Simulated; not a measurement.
TiN (rock salt, Fm-3m) at seven volumes, plane-wave PAW PBE, scaled uniformly. One row is withheld.

```tsv
V (Å³/atom)	P (GPa)
8.712	31.89
8.999	?
9.287	8.99
9.574	-0.01
9.861	-7.70
10.148	-14.26
10.436	-19.87
```

Q: Fit the shown pressures and predict the withheld one.

A: P = (3/2)B₀(x^(7/2) − x^(5/2))[1 + (3/4)(B′ − 4)(x − 1)] with x = (V₀/V)^(2/3). Least squares on the six rows gives V₀ = 9.574 Å³/atom, B₀ = 277 GPa, B′ = 4.24. At V = 8.999, x = 1.0422 and P = 19.57 GPa. The run itself gave 19.53 GPa.

The PBE relaxation kept the symmetry of its start. No spin polarisation was allowed. The volume moved by -18 % from the start of the relaxation.

Potentials: the later of the program's two PAW sets.
